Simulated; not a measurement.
W$_{2}$CCl$_{2}$:
```yaml
crystal:
  lattice:
    - [3.11927, 0.00000, 0.00000]
    - [-1.55963, 2.70136, 0.00000]
    - [0.00000, 0.00000, 39.00000]
  atoms:
    - { symbol: Cl, position: [0.00000, 0.00000, 0.42149] }
    - { symbol: W, position: [0.66667, 0.33333, 0.47022] }
    - { symbol: C, position: [0.00000, 0.00000, 0.50000] }
    - { symbol: W, position: [0.33333, 0.66667, 0.52978] }
    - { symbol: Cl, position: [0.00000, 0.00000, 0.57851] }
```
Free-standing layer in the xy plane with vacuum along z and no interaction between images.

Relaxed with PBE.

All from PBE (plane waves, PAW), unless another level is named. Give the electronic character.

metallic.

Next, the work function?

4.39 eV.

Predict the gap with spin–orbit coupling.

none.

Space group P-3m1 (M2XT2 MXene (hcp sites)-type). The layer was typed in or built on a layer type; whether it exists free-standing was not checked. The PBE relaxation kept the symmetry of its start; its stability against distortions is not shown here. The run is not spin-polarised. Scalar-relativistic: spin–orbit coupling is off unless named, which matters more the heavier the elements.

Potentials: the later of the program's two PAW sets.
